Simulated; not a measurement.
Q: Volume from PBEsol minus that from r²SCAN (% of the latter), each on its own relaxed cell (plane waves, PAW; no spin–orbit coupling, no Hubbard U), over 38 phases of the class «sulfides, selenides and tellurides»: what sign and size do you expect?

A: Mean -3.1 %, median -3.1 %, mean absolute 3.1 %; eight in ten lie between -4.6 and -1.0 %, and 0 % are above zero.

Some cases that may be named, with their rank among the 38 from the lowest: MnSe, I-4m2 (Mn on 2a, Se on 2c) -7.8 % (rank 1); MnS, nearly rock salt -7.7 % (rank 2); ZrGeS, P4/nmm (Zr on 2c, Ge on 2a, S on 2c) -3.0 % (rank 20); KLuS2, R-3m (Lu on 3b, K on 3a, S on 6c) -3.0 % (rank 21); MgS, wurtzite -0.6 % (rank 35); MgS, zinc blende -0.5 % (rank 37).

The phases are those computed here (of each formula those with measured values and the lowest at some level), not a balanced benchmark, and neither functional is the truth. Pairs that end in unlike spin orders or unlike minima (c/a over 6 % apart, 30 % for weakly bound crystals), magnets with 4f shells, solids of gases and phases set aside for tests are left out.

3 of the phases carry moments, in the orders computed and without U.

Spin orders computed, not proven ground states: MnSe, I-4m2 (Mn on 2a, Se on 2c) with PBEsol antiferromagnetic; MnSe, nearly zinc blende with r²SCAN antiferromagnetic; MnS, nearly rock salt with PBEsol antiferromagnetic; MnS, nearly rock salt with r²SCAN antiferromagnetic. Standing as an ambient phase not checked: MnSe, I-4m2 (Mn on 2a, Se on 2c); MnSe, nearly zinc blende; ZrGeS, P4/nmm (Zr on 2c, Ge on 2a, S on 2c); KLuS2, R-3m (Lu on 3b, K on 3a, S on 6c); MgS, wurtzite; MgS, zinc blende. All cells were relaxed under the symmetry of their starts (and spin orders); stability against distortions was not tested throughout. Cells of antiferromagnets are given as chemical subcells. Named crystals with no word on spin ran without spin polarisation. Scalar-relativistic: spin–orbit coupling is off unless named, which matters more the heavier the elements.

Potentials: the later of the program's two PAW sets.

The program is a plane-wave DFT code.
